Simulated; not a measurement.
## Data sheet: ErAl₃C₃ (DFT)

ErAl3C3:
```
CELL_PARAMETERS angstrom
      3.40688     0.00000     0.00000
     -1.70344     2.95044     0.00000
      0.00000     0.00000    17.15017
ATOMIC_POSITIONS crystal
  Er 0.00000 0.00000 0.00000
  Er 0.00000 0.00000 0.50000
  Al 0.66667 0.33333 0.86686
  Al 0.33333 0.66667 0.13314
  Al 0.33333 0.66667 0.36686
  Al 0.66667 0.33333 0.63314
  Al 0.66667 0.33333 0.25000
  Al 0.33333 0.66667 0.75000
  C  0.66667 0.33333 0.40800
  C  0.33333 0.66667 0.59200
  C  0.33333 0.66667 0.90800
  C  0.66667 0.33333 0.09200
  C  0.66667 0.33333 0.75000
  C  0.33333 0.66667 0.25000
```
The run started spin-polarised and ended ferromagnetic.

Space group P6_3/mmc (No. 194); conventional cell a = b = 3.407 Å, c = 17.150 Å, α = β = 90.00°, γ = 120.00°.

Method: the unnamed program at the r²SCAN level (PAW). Geometry: relaxed at this level of theory. Other levels are named where they apply.

**Cell and energy**

```json
{
 "volume_per_atom": "12.31 Å³",
 "density": "5.48 g/cm³"
}
```

**Electronic structure**

```json
{
  "band_gap": "0.11 eV (indirect)",
  "valence_band_maximum": "at Γ",
  "conduction_band_minimum": "at M (one of the three M points; the others were not sampled)",
  "smallest_direct_gap_on_the_standard_path": "1.07 eV"
}
```

**Magnetism**

```json
{
 "magnetic_order": "ferromagnetic",
 "net_moment": "0.43 μB per atom"
}
```

The first step of the workflow began from a Materials Project structure, measured or hypothetical; the Crystallography Open Database copy checked does not list it. Whether it is the stable phase at ambient conditions was not checked. The cell keeps a stress of up to 0.2 GPa. The cell was relaxed with r²SCAN under the symmetry of its start; whether a distortion lowers the energy is not shown. The final state is ferromagnetic, the only order run, not a proven ground state. The 4f shell is in the valence, and the state reached may lie above the lowest one. The electronic state breaks the threefold symmetry of the lattice, as small in-plane forces on the atoms show, so the three M points need not be equivalent. Other orbital occupations within this spin state were not tried. No Hubbard U is applied. Scalar-relativistic: spin–orbit coupling is off unless named, which matters more the heavier the elements.

Potentials: the later of the program's two PAW sets.
